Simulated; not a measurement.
Al₅W (space group P6_322)

```
Al5W
1.0
    4.83998     0.00000     0.00000
   -2.41999     4.19154     0.00000
    0.00000     0.00000     8.75417
Al W
10 2
Cartesian
  0.00000   0.00000   6.56563
  0.00000   0.00000   2.18854
  0.00000   2.79436   6.56563
  2.41999   1.39718   2.18854
  0.81857   1.41780   0.00000
 -0.81857   1.41780   4.37708
  3.20284   0.00000   0.00000
  1.60142   2.77374   4.37708
 -1.60142   2.77374   0.00000
  1.63713   0.00000   4.37708
  0.00000   2.79436   2.18854
  2.41999   1.39718   6.56563
```

Computed with LDA (plane waves to 420 eV, PAW, scalar-relativistic). Harmonic phonons by density-functional perturbation theory on a 10×10×4 k mesh, in cm⁻¹ and rounded to 5; i marks imaginary ones, q is in fractions of the reciprocal vectors of the cell shown, and the three acoustic modes at Γ are left out. Al5W is run without spin polarisation. Al5W was relaxed with its symmetry unable to fall. Spin-orbit coupling is left out, though W is heavy. This structure of Al5W comes from the Materials Project and wasn't matched to a measured cell, so whether it has been observed is unchecked.

Problem. Does any mode at Γ come out imaginary?

Solution. No imaginary mode at these points (lowest 115 cm⁻¹ at Γ); other wave vectors were not tested.

Problem. Predict the phonon wavenumbers at Γ.

Solution. 
```tsv
q	wavenumbers (cm⁻¹)
Γ	115 (×2), 150, 155 (×2), 160 (×2), 170, 205, 215 (×2), 230 (×2), 250 (×2), 250, 260 (×2), 300, 310, 315, 330 (×2), 335 (×2), 335, 350, 355, 360 (×2), 360 (×2), 415
```
